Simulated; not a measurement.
ZrFe2 (cubic Laves (MgCu2 type)), relaxed with PBEsol (plane waves, PAW): a = b = c = 6.9215 Å, α = β = γ = 90.00°.

| Property | Value |
|---|---|
| ΔH_f (eV/atom) | -0.31 |
| spin order and moments (μB) | ferrimagnetic; net 0.97 per atom; largest site about 1.8 |

Q: The same phase is relaxed and computed with r²SCAN in the same code. What are the cell and these values now?

A: a = b = c = 7.0976 Å, α = β = γ = 90.00°.

- ΔH_f (eV/atom): -0.20
- spin order and moments (μB): ferrimagnetic; net 1.18 per atom; largest site about 2.5

Spin orders computed, not proven ground states: ZrFe2, cubic Laves (MgCu2 type) with PBEsol ferrimagnetic; ZrFe2, cubic Laves (MgCu2 type) with r²SCAN ferrimagnetic. Standing as an ambient phase not checked: ZrFe2, cubic Laves (MgCu2 type). All cells were relaxed under the symmetry of their starts (and spin orders); stability against distortions was not tested throughout. Spin–orbit coupling is left out wherever it is not named.

Potentials: the later of the program's two PAW sets.

The program is a plane-wave DFT code.

Formation energies count from the lowest solids of the elements computed at the same level, not from gases.
